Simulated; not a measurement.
Task: CuCl (wurtzite, P6_3mc) is relaxed with PBEsol in a plane-wave PAW code. What lattice parameters of the conventional cell result?

Result: a = 3.717 Å, c = 6.181 Å.

Task: Give the free coordinates with the occupied sites.

Result: In one choice of origin and axes:

| atom | site | symmetry | x | y | z |
|---|---|---|---|---|---|
| Cu | 2b | 3m. | 0.3333 | 0.6667 | 0.0086 |
| Cl | 2b | 3m. | 0.3333 | 0.6667 | 0.3764 |

Task: Is it a metal or does it have a gap at this level?

Result: A gap of 0.60 eV, direct.

The workflow started from an entry of the Crystallography Open Database (COD), which files this formula under 2 space groups. It is not the phase usual at ambient conditions (space group No. 216). The cell was relaxed with PBEsol under the symmetry of its start; of distortions, only those at the zone centre were tested. No spin polarisation was allowed.

Potentials: the later of the program's two PAW sets.
